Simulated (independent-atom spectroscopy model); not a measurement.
# YbCdAu: ion backscattering

Material: YbCdAu, density 11.556 g/cm³ (from a cell in the Crystallography Open Database). Calculated for a thin film: kinematic factor at the mean atomic weight, Rutherford cross section in the laboratory frame with L'Ecuyer screening, area = atoms × cross section. Energy loss, isotope splitting and nuclear resonances are left out, resolution is ideal, and atoms about as light as the ion give no peak.

Conditions: 2.3 MeV ⁴He ions, scattering angle 120°.

| energy (keV) | assignment | relative intensity | kinematic factor | cross section (b/sr) |
| --- | --- | --- | --- | --- |
| 2067 | Cd | 37.1 | 0.8986 | 3.98 |
| 2146 | Yb | 78.7 | 0.9329 | 8.42 |
| 2164 | Au | 100.0 | 0.9408 | 10.7 |

Task: How do the shares of the listed intensity compare with the atomic fractions?

Result: Au: 46.3 % of the intensity, 33.3 % of the atoms; Yb: 36.5 % of the intensity, 33.3 % of the atoms; Cd: 17.2 % of the intensity, 33.3 % of the atoms. The Rutherford cross section grows roughly as Z².
